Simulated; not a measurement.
CsPbCl₃:
```yaml
crystal:
  lattice:
    - [5.70620, 0.00000, 0.00000]
    - [0.00000, 5.70620, 0.00000]
    - [0.00000, 0.00000, 5.70620]
  atoms:
    - { symbol: Cs, position: [0.00000, 0.00000, 0.00000] }
    - { symbol: Pb, position: [0.50000, 0.50000, 0.50000] }
    - { symbol: Cl, position: [0.00000, 0.50000, 0.50000] }
    - { symbol: Cl, position: [0.50000, 0.50000, 0.00000] }
    - { symbol: Cl, position: [0.50000, 0.00000, 0.50000] }
```

Relaxed with HSE06. Special points in fractions of this cell's reciprocal vectors: Γ (0.000, 0.000, 0.000); X (0.000, 0.500, 0.000); M (0.500, 0.500, 0.000); R (0.500, 0.500, 0.500).

Q: List the band energies nearest the valence-band maximum at these points for DFT-HSE06 with PAW potentials.

A: In eV from the valence-band maximum; about four levels below and three above (degenerate sets whole), none deeper than 8.9 eV; points with the same levels are listed once.

| k | below | above |
|---|---|---|
| Γ | -2.78 -2.78 -2.78 -2.67 -2.67 -2.67 | 4.35 5.41 5.41 |
| X | -2.88 -2.88 -2.87 -2.77 -2.77 -1.75 | 3.88 5.72 6.29 |
| M | -2.95 -2.95 -2.87 -2.37 -0.84 | 3.41 3.41 5.90 |
| R | -2.36 -2.36 -2.36 0.00 | 2.86 2.86 2.86 |

Space group Pm-3m (cubic perovskite). This is a known high-temperature phase of the composition, computed here at zero pressure and temperature. Symmetry was held in the HSE06 relaxation; its stability against distortions is not shown here. The hybrid was solved on a coarse mesh, the path and, where they were found, the r²SCAN edge points; its band edges are the extreme levels among these. Spin–orbit coupling is left out wherever it is not named.

Potentials: the later of the program's two PAW sets.
